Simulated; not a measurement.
Input:

Input:
```yaml
crystal:
  lattice:
    - [3.8840704785, 0.0, 0.0]
    - [0.0, 3.8840704785, 0.0]
    - [0.0, 0.0, 3.8840704785]
  atoms:
    - { symbol: Pb, position: [0.0, 0.0, 0.0] }
    - { symbol: Ti, position: [0.5, 0.5, 0.5] }
    - { symbol: O, position: [0.0, 0.5, 0.5] }
    - { symbol: O, position: [0.5, 0.5, 0.0] }
    - { symbol: O, position: [0.5, 0.0, 0.5] }
kpoints:
  mp_grid: { grid: [7, 7, 7] }
hamiltonian:
  xc: lda
  pseudopotentials: { kind: paw }
scf:
  occupations: { method: fixed }
phonons:
  method: dfpt
  response_accuracy: low
  eigenvectors: true
  rigid_motions: translations
  dielectric: true
  raman: true
```

Output (shortened):

```
zone centre: on kpoints.mp_grid the ground state, and the responses unless they are solved on pairs of k-points, stand on 100 of the mesh's 343 k-points, …
Pseudopotentials: kind: paw
Pseudopotential: Pb, paw, valence charge 14
Pseudopotential: Ti, paw, valence charge 12
Pseudopotential: O, paw, valence charge 6
Functional definition: SPW92
Crystal: 5 atoms, lattice volume = 58.595 Å³
Basis set: ecut = 420 eV, 1189 PW (Γ), exchange–correlation on 54×54×54 points (8 copies of the dense FFT grid, shifted against one another)
Bands: 27, of which v1, the nominal top of the filled ones, is band 22 counted from 1 (21 counted from 0)
Symmetry: 48 space group operations
k-points: 100 of 343 (irreducible under 2 space group operations, time reversal used)
PAW frozen core: Pb, regenerated for the run's functional, and the local potential with it
PAW frozen core: Ti, regenerated for the run's functional, and the local potential with it
PAW frozen core: O, regenerated for the run's functional, and the local potential with it
Initial wavefunctions: pseudopotential atomic-orbital guess
Eigensolver: davidson
Functional: x = slater, c = lda
SCF iter   1: F=—  HF=-15722.826955 eV  |F-HF|=—  |Δ(HF+E_count)|=         —  Δρ=2.00e-2  dr2=2.25e-1  ethr=1.77e-3  ⟨swp⟩=4.2  Hψ=10910  notcnv=0  defer=228
all-band conjugate gradients solve this SCF's bands
preconditioner: auto → Resta (q_TF=auto, 2.601 Å⁻¹)
SCF iter   2: F=—  HF=-15722.787717 eV  |F-HF|=—  |Δ(HF+E_count)|=   3.92e-2  Δρ=9.90e-3  dr2=4.39e-2  ethr=5.12e-4  ⟨swp⟩=2.1  Hψ=4554  notcnv=0  defer=245
SCF iter   3: F=—  HF=-15722.778980 eV  |F-HF|=—  |Δ(HF+E_count)|=   8.74e-3  Δρ=2.84e-3  dr2=3.29e-3  ethr=9.97e-5  ⟨swp⟩=2.0  Hψ=3730  notcnv=0  defer=251
SCF iter   4: F=—  HF=-15722.778008 eV  |F-HF|=—  |Δ(HF+E_count)|=   9.71e-4  Δρ=7.21e-4  dr2=2.04e-4  ethr=7.49e-6  ⟨swp⟩=2.8  Hψ=4988  notcnv=0  defer=287
SCF iter   5: F=—  HF=-15722.777968 eV  |F-HF|=—  |Δ(HF+E_count)|=   4.02e-5  Δρ=1.17e-4  dr2=4.43e-6  ethr=4.65e-7  ⟨swp⟩=2.2  Hψ=3715  notcnv=0  defer=193
SCF iter   6: F=—  HF=-15722.777970 eV  |F-HF|=—  |Δ(HF+E_count)|=   1.56e-6  Δρ=2.53e-5  dr2=2.99e-7  ethr=1.01e-8  ⟨swp⟩=2.4  Hψ=4245  notcnv=0  defer=149
SCF iter   7: F=—  HF=-15722.777970 eV  |F-HF|=—  |Δ(HF+E_count)|=   2.01e-8  Δρ=3.59e-6  dr2=7.57e-9  ethr=6.79e-10  ⟨swp⟩=2.4  Hψ=4054  notcnv=0  defer=149
SCF iter   8: F=—  HF=-15722.777970 eV  |F-HF|=—  |Δ(HF+E_count)|=   1.16e-9  Δρ=1.19e-6  dr2=9.46e-10  ethr=1.72e-11  ⟨swp⟩=2.4  Hψ=4320  notcnv=0  defer=149
SCF iter   9: F=-15722.777970 eV  HF=-15722.777970 eV  |F-HF|=3.64e-12  |Δ(HF+E_count)|=  7.64e-11  Δρ=1.94e-7  dr2=1.89e-11  ethr=1.00e-12  ⟨swp⟩=10.7  Hψ=17423  notcnv=0
SCF 1 converged in 9 iterations: F = -15722.777970 eV  dr2 = 1.89e-11
NSCF: frozen V_eff on 7 k-points
DFPT response loops at Γ: preconditioner auto → none (the input reference at scf.mixing.eps_inf says where Resta's filter doesn't serve); β = 0.50 …
── the response to a field inside a basis, on 10×10×10 k-points: an SCF that follows is theirs, and a resumed run solves both again ──
Crystal: 5 atoms, lattice volume = 58.595 Å³
Bands: 23, of which v1, the nominal top of the filled ones, is band 22 counted from 1 (21 counted from 0)
k-points: 35
Initial density: handed on by an earlier stage of this run
Initial wavefunctions: pseudopotential atomic-orbital guess (no wavefunctions were taken with the density)
Eigensolver: Dense (35 Hₖ)
SCF iter   1: F=—  HF=-15722.771519 eV  |F-HF|=—  |Δ(HF+E_count)|=         —  Δρ=5.83e-4  dr2=4.00e-5  ethr=1.00e-1
all-band conjugate gradients don't solve this SCF's bands (scf.eigensolver.kind)
preconditioner: auto → Resta (q_TF=auto, 2.601 Å⁻¹)
SCF iter   2: F=—  HF=-15722.771505 eV  |F-HF|=—  |Δ(HF+E_count)|=   1.49e-5  Δρ=2.54e-4  dr2=1.50e-5  ethr=9.09e-8
SCF iter   3: F=—  HF=-15722.771502 eV  |F-HF|=—  |Δ(HF+E_count)|=   2.86e-6  Δρ=1.33e-4  dr2=3.03e-6  ethr=3.42e-8
SCF iter   4: F=—  HF=-15722.771501 eV  |F-HF|=—  |Δ(HF+E_count)|=   7.57e-7  Δρ=2.24e-5  dr2=1.85e-7  ethr=6.89e-9
SCF iter   5: F=—  HF=-15722.771501 eV  |F-HF|=—  |Δ(HF+E_count)|=   3.96e-8  Δρ=3.32e-6  dr2=4.92e-9  ethr=4.22e-10
SCF iter   6: F=—  HF=-15722.771501 eV  |F-HF|=—  |Δ(HF+E_count)|=  5.40e-10  Δρ=5.99e-7  dr2=2.05e-10  ethr=1.12e-11
SCF iter   7: F=-15722.771501 eV  HF=-15722.771501 eV  |F-HF|=1.09e-11  |Δ(HF+E_count)|=  4.00e-11  Δρ=8.92e-8  dr2=7.13e-12  ethr=1.00e-12
SCF 1 converged in 7 iterations: F = -15722.771501 eV  dr2 = 7.13e-12
DFPT response loops at Γ: mixed as the last ones told, above
DFPT response loops at Γ: mixed as the last ones told, above
WARN: field response: ε∞ stands inside a basis, on 10×10×10 points …
SCF converged after 9 iterations
Free energy (F): -15722.777970 eV
Harris-Foulkes:  -15722.777970 eV  (|F-HF|=3.64e-12)
Internal energy: -15722.777970 eV  (E = F + TS)
E sigma→0 (E₀):  -15722.777970 eV
Fermi energy:    11.049476 eV
--- Per-component energies (eV) ---
  E_band       = -135.559520
  E_kinetic    = 1085.180224
  E_local      = -2486.862144  (includes V_loc(G=0)·N_el)
  E_nonlocal   = 510.304978
  E_hartree    = 951.484609
  E_xc         = -537.459931
  E_vxc        = -540.016738  (∫ρ·V_xc dr)
  E_paw        = -11535.984422  (= ΣΔE_a)
  E_vpaw       = -607.142722  (= ΣTr[D̂ρ^β])
  E_aug_tail   = 0.007733  (compensation charges beyond the density's cutoff)
  E_ewald      = -3709.988018
  E_core_change = 0.539001  (= ΣΔE_core)
  E_smearing   =  0.000000  (= −TS)
  E_closure    =  0.000000  (closes the sum)
  Σ components = -15722.777970   (vs F -15722.777970, Δ=0.00e0)
  [band-id]    e_kinetic+e_local+e_nonlocal+2·e_hartree+e_vxc+e_vpaw+e_augmentation_tail = -135.559451   (vs E_band -135.559520, Δ=6.96e-5)
--- Band table (eV; the first three rows and the last of 100) ---
  k-point 0: bands = ["-44.9355", "-21.5310", "-21.5310", "-21.5310", "-6.8476", "-5.6288", "-5.6288", "-4.2187", "-4.2187", "-4.2187", "-4.0406", "-4.0406", "5.2703", "7.0516", "7.0516", "7.0516", "9.5042", "9.5042", "9.5042", "10.1392", "10.1392", "10.1392", "12.7787", "12.7787", "12.7787", "15.2925", "15.2925"]
  k-point 1: bands = ["-44.9352", "-21.5461", "-21.5304", "-21.5304", "-6.7400", "-5.5881", "-5.5836", "-4.2293", "-4.2293", "-4.2178", "-4.0886", "-4.0333", "4.7861", "7.1339", "7.1339", "7.4050", "9.2986", "9.2986", "9.4596", "9.7843", "10.0638", "10.0638", "12.7789", "13.1927", "13.1927", "15.2929", "15.8904"]
  k-point 2: bands = ["-44.9346", "-21.5797", "-21.5290", "-21.5290", "-6.4854", "-5.4858", "-5.4830", "-4.2531", "-4.2531", "-4.2158", "-4.2074", "-4.0189", "4.1304", "7.0986", "7.3501", "7.3501", "8.7941", "8.7941", "9.3593", "10.0710", "10.0710", "10.0831", "12.7793", "13.9777", "13.9777", "15.2936", "15.7024"]
  k-point 99: bands = ["-44.9324", "-21.6015", "-21.6013", "-21.5394", "-5.9452", "-5.2210", "-5.1940", "-4.2664", "-4.1991", "-4.1484", "-4.1070", "-3.8868", "3.2632", "6.3516", "6.5272", "6.8205", "6.9443", "8.4039", "9.1346", "9.3433", "9.4419", "10.6682", "14.4470", "14.5109", "15.0660", "16.3620", "16.7210"]
  band table: 27 of 27 bands, residual norms ≤ 1.0e-3 eV
--- Phonons (Γ-DFPT): 4 representative perturbations + reference, on 100 of 343 k-points (Σ response iterations 12) ---
  k mesh reduced under 2 symmetry operations, with k and −k counted as one. Each operation leaves every solved perturbation unchanged …
  ASR residual: 1.505e-4 → 0.000e0 eV/Å²; symmetrization residual: 6.865e-5 eV/Å²
  ASR residual per site (eV/Å²): 6.43e-5 3.96e-5 1.50e-4 1.50e-4 1.50e-4
  Γ frequencies (cm⁻¹): -144.06 -144.06 -144.06 0.00 0.00 0.00 119.62 119.62 119.62 227.02 227.02 227.02 504.40 504.40 504.40
  ε∞ (high-frequency dielectric tensor):
        8.583538     0.000000     0.000000
        0.000000     8.583538     0.000000
        0.000000     0.000000     8.583538
  ε⁰ (static dielectric tensor): not given — an optical mode at Γ is not stable, and the ionic part, a sum over the modes at Γ, is formed only where all of …
  softest optical mode at Γ: -144.06 cm⁻¹; the repairs (sum rule, projections) moved no ω² at Γ by more than (4.48 cm⁻¹)²
  Born effective charges Z* (e; rows j = field, columns β = displacement):
    site 0:
         3.91565    0.00000    0.00000
         0.00000    3.91565    0.00000
         0.00000    0.00000    3.91565
    site 1:
         7.21362    0.00000    0.00000
         0.00000    7.21362    0.00000
         0.00000    0.00000    7.21362
    site 2:
        -5.91346    0.00000    0.00000
         0.00000   -2.60791    0.00000
         0.00000    0.00000   -2.60791
    site 3:
        -2.60791    0.00000    0.00000
         0.00000   -2.60791    0.00000
         0.00000    0.00000   -5.91346
    site 4:
        -2.60791    0.00000    0.00000
         0.00000   -5.91346    0.00000
         0.00000    0.00000   -2.60791
  Z* charge neutrality: 8.283e-5 e pre-enforcement
  solved inside a basis spanned on kpoints, on 10×10×10 k-points transformed towards the longest dipole …
  Raman tensors (in the event stream and the table raman_tensors.tsv) …
  optical modes at Γ without the LO–TO term, one row a degenerate level:
      ω (cm⁻¹)  modes    IR ((D/Å)²/amu)  static Raman (Å⁴/amu)  depolarisation
       -144.06      3           220.6979                 0.0000               —
        119.62      3            23.8602                 0.0000               —
        227.02      3             0.0000                 0.0000               —
        504.40      3            45.9260                 0.0000               —
  optical modes at Γ + LO–TO along q̂ = [1.0000, 0.0000, 0.0000]:
      ω (cm⁻¹)  modes    IR ((D/Å)²/amu)  static Raman (Å⁴/amu)  depolarisation
       -144.06      2           147.1319                 0.0000               —
        102.21      1             0.0913                 0.0000               —
        119.62      2            15.9068                 0.0000               —
        227.02      3             0.0000                 0.0000               —
        417.49      1            12.0130                 0.0000               —
        504.40      2            30.6173                 0.0000               —
        688.36      1            84.7237                 0.0000               —
  optical modes at Γ + LO–TO along q̂ = [0.0000, 1.0000, 0.0000]:
      ω (cm⁻¹)  modes    IR ((D/Å)²/amu)  static Raman (Å⁴/amu)  depolarisation
       -144.06      2           147.1319                 0.0000               —
        102.21      1             0.0913                 0.0000               —
        119.62      2            15.9068                 0.0000               —
        227.02      3             0.0000                 0.0000               —
        417.49      1            12.0130                 0.0000               —
        504.40      2            30.6173                 0.0000               —
        688.36      1            84.7237                 0.0000               —
  optical modes at Γ + LO–TO along q̂ = [0.0000, 0.0000, 1.0000]:
      ω (cm⁻¹)  modes    IR ((D/Å)²/amu)  static Raman (Å⁴/amu)  depolarisation
       -144.06      2           147.1319                 0.0000               —
        102.21      1             0.0913                 0.0000               —
        119.62      2            15.9068                 0.0000               —
        227.02      3             0.0000                 0.0000               —
        417.49      1            12.0130                 0.0000               —
        504.40      2            30.6173                 0.0000               —
        688.36      1            84.7237                 0.0000               —
```

Cost: very roughly 9 core-minutes on shared cores.

Space group Pm-3m (cubic perovskite). This is a known high-temperature phase of the composition, computed here at zero pressure and temperature. The LDA relaxation kept the symmetry of its start. At this level the phase is dynamically unstable (imaginary phonons). No spin polarisation was allowed. Scalar-relativistic: spin–orbit coupling is off unless named, which matters more the heavier the elements.

Potentials: the later of the program's two PAW sets.

The program is a plane-wave DFT code.
